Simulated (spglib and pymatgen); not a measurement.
## Pb: one structure

```
Pb
1.0
    3.52437     0.00000     0.00000
   -1.76219     3.05219     0.00000
    0.00000     0.00000    11.49524
Pb
4
Direct
  0.00000   0.00000   0.00000
  0.00000   0.00000   0.50000
  0.33333   0.66667   0.25000
  0.66667   0.33333   0.75000
```

Task: Determine the space group and list the independent atoms.

Result: Hexagonal, point group 6/mmm, Pearson symbol hP4; the primitive cell holds 4 atoms. Sites, in one of the equivalent choices of origin:

Space group P6₃/mmc (No. 194); a = b = 3.5244 Å, c = 11.4952 Å, α = β = 90.00°, γ = 120.00°

```json
[
 {"atom": "Pb", "site": "2a", "symmetry": "-3m.", "x": "0.0000", "y": "0.0000", "z": "0.0000"},
 {"atom": "Pb", "site": "2c", "symmetry": "-6m2", "x": "0.3333", "y": "0.6667", "z": "0.2500"}
]
```

The structure is the DFT-relaxed one (GGA, GGA+U or r2SCAN) of Materials Project entry mp-1186444. (spglib and pymatgen; tolerance 0.01 Å.)
